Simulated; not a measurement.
Values for one crystal, relaxed and computed with plane-wave PAW PBEsol; other levels are named.

- Volume per atom: 18.68 Å³
- Band gap: 6.15 eV (direct)
- Hill bulk and shear moduli: 33.2 and 18.1 GPa
- HSE06 gap on the PBEsol cell: 8.30 eV
- Poisson's ratio: 0.27
- Elastic constants (relaxed ions, GPa): C11 = 69.8, C12 = 14.8, C44 = 13.6
- Young's modulus: 45.9 GPa

### Question
Which compound is it?
(A) ScF3, ReO3 type
(B) AgI, rock salt
(C) NaCl, rock salt
(D) KF, rock salt

### Answer
D, KF, rock salt

Space group Fm-3m (rock salt). Symmetry was held in the PBEsol relaxation.

Potentials: the earlier of the program's two PAW sets. The files were generated under PBE; for other functionals the program regenerates the frozen cores, and for LDA and PBEsol the local potential too.
